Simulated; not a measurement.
How far is this Rb₃Mg from the hull?

Level of theory: DFT PBE, scalar-relativistic, plane waves, PAW. Settings: cutoff 420 eV, Γ-centred meshes spaced at most about 0.3 Å⁻¹, and about 0.25 Å⁻¹ or finer for metals (2π included), Gaussian smearing. No spin polarisation.

Energies over the elements count from the elements' standard structures at the same level, with no fitted energy shifts.

All energies are static (0 K, no zero-point motion).

The competitors are the elements and 4 reference phases of this chemical system (from databases or known types: Rb2Mg, Rb3Mg, RbMg, RbMg2), relaxed at the same level; other known phases may be missing.

The candidate was reached from: Li3N type (P6/mmm).

```cif
data_structure
_symmetry_space_group_name_H-M 'P 1'
_symmetry_Int_Tables_number 1
_cell_length_a 7.1933
_cell_length_b 7.1933
_cell_length_c 7.5296
_cell_angle_alpha 90.000
_cell_angle_beta 90.000
_cell_angle_gamma 120.000
_cell_volume 337.41
loop_
_atom_site_label
_atom_site_type_symbol
_atom_site_fract_x
_atom_site_fract_y
_atom_site_fract_z
_atom_site_occupancy
Rb1 Rb 0.00000 0.00000 0.50000 1
Rb2 Rb 0.33333 0.66667 0.00000 1
Rb3 Rb 0.66667 0.33333 0.00000 1
Mg1 Mg 0.00000 0.00000 0.00000 1
```

Problem. Into what would it decompose?

Solution. Its formation energy is 0.227 eV/atom. The lowest competing mixture at this composition is this:

```
phase  space group   source  share of atoms  ΔE_f (eV/atom)
   Rb            -  element          0.7500         -0.0019
   Mg            -  element          0.2500         -0.0019
```

The lowest database cells of Rb (-0.0019) and Mg (-0.0019) lie slightly below the reference, hence the non-zero entries.

The mixture lies at -0.002 eV/atom, and the candidate lies 0.23 eV/atom above it. The candidate matches no cell in the subsets of the Crystallography Open Database and the Materials Project at hand. A phase this far over the hull is unlikely to be made. It has the Li3N type.
